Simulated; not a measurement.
CuCl (wurtzite, P6_3mc) at seven volumes, PBEsol in a plane-wave PAW code, shape and atoms relaxed at each. One row is withheld.

| V (Å³/atom) | P (GPa) | gap on the k-mesh (eV) |
|---|---|---|
| 16.830 | ? | ? |
| 17.384 | 4.41 | 0.75 |
| 17.939 | 2.02 | 0.67 |
| 18.494 | 0.00 | 0.60 |
| 19.049 | -1.70 | 0.54 |
| 19.604 | -3.11 | 0.48 |
| 20.158 | -4.28 | 0.43 |

Fit the shown pressures and predict the withheld one.

P = (3/2)B₀(x^(7/2) − x^(5/2))[1 + (3/4)(B′ − 4)(x − 1)] with x = (V₀/V)^(2/3). Least squares on the six rows gives V₀ = 18.493 Å³/atom, B₀ = 61.4 GPa, B′ = 4.90. At V = 16.830, x = 1.0648 and P = 7.29 GPa. The run itself gave 7.14 GPa.

Do the same for the gap.

A parabola in y = ln(V/V₀) gives E_g = 0.60 + (-2.2)y + (3)y² eV; at y = -0.0942 that is 0.84 eV. The run gave 0.84 eV.

The workflow started from an entry of the Crystallography Open Database (COD), which files this formula under 2 space groups. It is not the phase usual at ambient conditions (space group No. 216). Symmetry was held in the PBEsol relaxation; of distortions, only those at the zone centre were tested. No spin polarisation was allowed.

Potentials: the later of the program's two PAW sets.
